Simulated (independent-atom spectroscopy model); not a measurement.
**TlAsF₆: X-ray fluorescence**

Material: TlAsF₆, density 5.485 g/cm³ (from a DFT-relaxed cell). Simulated primary fluorescence of a thick homogeneous sample (Sherman equation, xraylib cascade cross sections); no secondary enhancement or detector response. Only a fixed set of main lines is modelled (Kα, Kβ; from Sc Lℓ, Lη, Lα, Lβ1-4,6,15, Lγ1-3; from Gd Mα and Mβ, which are rough), and Siegbahn partners within 80 eV are merged at their weighted mean. Lines under 1 keV or 0.3 % are left out.

Conditions: 30 keV photons, incidence 60°, take-off 40° from the surface.

```
energy (keV)  assignment  relative intensity  depth (μm)
       2.270    Tl Mα1,2                 1.3         1.1
       2.362       Tl Mβ                0.82         1.2
       8.953       Tl Lℓ                 4.3          10
      10.172      Tl Lα2                11.1          14
      10.268      Tl Lα1               100.0          14
      10.532    As Kα1,2                78.0          15
      10.994       Tl Lη                 2.0          16
      11.724    As Kβ1,3                14.3          18
      11.812      Tl Lβ6                 1.9          19
      11.864      As Kβ2                0.54          19
      11.931      Tl Lβ4                 7.6          13
      12.213      Tl Lβ1                61.8          14
      12.269   Tl Lβ2,15                20.9          14
      12.390      Tl Lβ3                 9.1          14
      14.291      Tl Lγ1                10.8          12
      14.625      Tl Lγ2                 1.9          12
      14.738      Tl Lγ3                 1.8          10
```

The depth is the 1/e sampling depth of each line in this geometry.

No peak is listed for F: its lines are not excited, lie outside the range or fall under the cut.
